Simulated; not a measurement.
The end point of a relaxation of SiC. Calculation: r2SCAN (plane waves to 500 eV, PAW, scalar-relativistic).

```
CELL_PARAMETERS angstrom
      0.00000     2.01380     2.01380
      2.01380     0.00000     2.01380
      2.01380     2.01380     0.00000
ATOMIC_POSITIONS crystal
  C  0.00000 0.00000 0.00000
  Si 0.50000 0.50000 0.50000
```

Find the space group and the Wyckoff positions (tolerance 0.01 Å).

Space group Fm-3m (No. 225); a = b = c = 4.028 Å, α = β = γ = 90.00°

```
atom  site  symmetry       x       y       z
----  ----  --------  ------  ------  ------
C       4a      m-3m  0.0000  0.0000  0.0000
Si      4b      m-3m  0.5000  0.5000  0.5000
```

This is the rock salt type.

Give the shortest distances between elements (the closest pairs, up to four, under 3.6 Å).

C–Si 2.01 Å; C–C 2.85 Å; Si–Si 2.85 Å.

- Volume per atom = 8.17 Å³
- Band gap = no gap (metallic)
- Density of states at the Fermi level = about 0.11 states/eV/atom (0.05 eV Fermi–Dirac broadening, 20×20×20 k-mesh)

No spin polarisation in the result.

The run could not lose the symmetry of its start; a randomly shaken copy of 4 atoms returns to this structure.

All atoms sit on sites fixed by symmetry, so only the cell could relax.

The relaxed structure has the type that SiC is known to take under pressure; here it was relaxed at zero pressure, from a generated start.
